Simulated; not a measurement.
ScB2 in space group P6/mmm (No. 191; Sc on 1a, B on 2d) at seven volumes, LDA (plane waves, PAW), shape and atoms relaxed at each. One row is withheld.

```csv
V (Å³/atom),P (GPa)
8.718,23.75
9.006,14.66
9.293,6.80
9.580,0.01
9.868,-5.86
10.155,-10.95
10.443,?
```

**Question.** Fit the shown pressures and predict the withheld one.

**Answer.** Third-order Birch–Murnaghan: P = (3/2)B₀(x^(7/2) − x^(5/2))[1 + (3/4)(B′ − 4)(x − 1)] with x = (V₀/V)^(2/3). Least squares on the six rows gives V₀ = 9.581 Å³/atom, B₀ = 210.3 GPa, B′ = 3.81. At V = 10.443, x = 0.9442 and P = -15.37 GPa. The run itself gave -15.35 GPa.

The first step of the workflow began from a Materials Project structure, measured or hypothetical; the Crystallography Open Database files this formula in space group No. 191, but the cells were not matched. Its standing as an ambient phase is unchecked. The LDA relaxation kept the symmetry of its start; its stability against distortions is not shown here. No spin polarisation was allowed.

Potentials: the later of the program's two PAW sets.
